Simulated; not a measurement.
# Computed properties of SiGeC$_{2}$

SiGeC2:
```
CELL_PARAMETERS angstrom
      3.15602     0.00000     0.00000
      0.00000     3.15602     0.00000
      0.00000     0.00000     4.45312
ATOMIC_POSITIONS crystal
  Si 0.00000 0.00000 0.00000
  C  0.50000 0.00000 0.23635
  Ge 0.50000 0.50000 0.50000
  C  0.00000 0.50000 0.76365
```

Space group P-4m2 (No. 115); conventional cell a = b = 3.156 Å, c = 4.453 Å, α = β = γ = 90.00°.

Method: the unnamed program at the PBEsol level (PAW). The cell and atoms are relaxed at this level. Other levels are named where they apply.

**Cell and energy**

- Volume per atom = 11.09 Å³
- Density = 4.67 g/cm³
- Formation energy from the elements (no fitted shifts) = 0.065 eV/atom

**Electronic structure**

- Band gap: 1.38 eV (indirect)
- Valence-band maximum: at Γ
- Conduction-band minimum: at M
- Smallest direct gap on the standard path: 1.75 eV
- Weight of the conduction-edge state by species (Voronoi cells): C 38 %, Si 32 %, Ge 31 %
- Hole effective mass, band 1 of 2 at the edge: 5.6 along x, 0.51 along z (mₑ)
- Hole effective mass, band 2 of 2 at the edge: 0.19 along x, 0.51 along z (mₑ)
- Hole effective mass with spin–orbit coupling: 0.38, 0.45, 0.52 mₑ (principal values)
- Weight of the valence-edge state by species (Voronoi cells): C 80 %, Ge 10 %, Si 10 %
- HSE06 gap on the PBEsol cell: 2.30 eV
- Gap with spin–orbit coupling: 1.36 eV

**Mechanics**

- Bulk modulus (Birch–Murnaghan fit) = 204 GPa
- Pressure derivative B′ = 4.1
- Elastic constants (relaxed ions, GPa) = C11 = 460, C12 = 27.4, C13 = 127, C33 = 351, C44 = 213, C66 = 117
- Mechanical stability = stable (all eigenvalues of C positive)
- Hill bulk and shear moduli = 204 and 167 GPa
- Young's modulus = 393 GPa
- Poisson's ratio = 0.18
- Debye temperature from the elastic constants = 879 K

**Dielectric response**

* **Electronic dielectric constant ε∞ (DFPT)**: 7.58 (xx = yy), 7.63 (zz)
* **Born charges (a third of the trace)**: Si +2.75, C -2.65, Ge +2.54 e
* **Largest static χ(2) component**: 39 pm/V

**Phonons**

- Highest zone-centre frequency (without LO–TO term) = 779 cm⁻¹
- Zone-centre stability = no imaginary mode at Γ

The start of the workflow was typed in or built on a structure type; neither database checked (COD, Materials Project) lists it. Whether it is the stable phase at ambient conditions was not checked. The PBEsol relaxation kept the symmetry of its start. The references are the lowest solids computed at this level, not always the standard phases. Scalar-relativistic: spin–orbit coupling is off unless named, which matters more the heavier the elements.

Potentials: the earlier of the program's two PAW sets. The files were generated under PBE; for other functionals the program regenerates the frozen cores, and for LDA and PBEsol the local potential too.
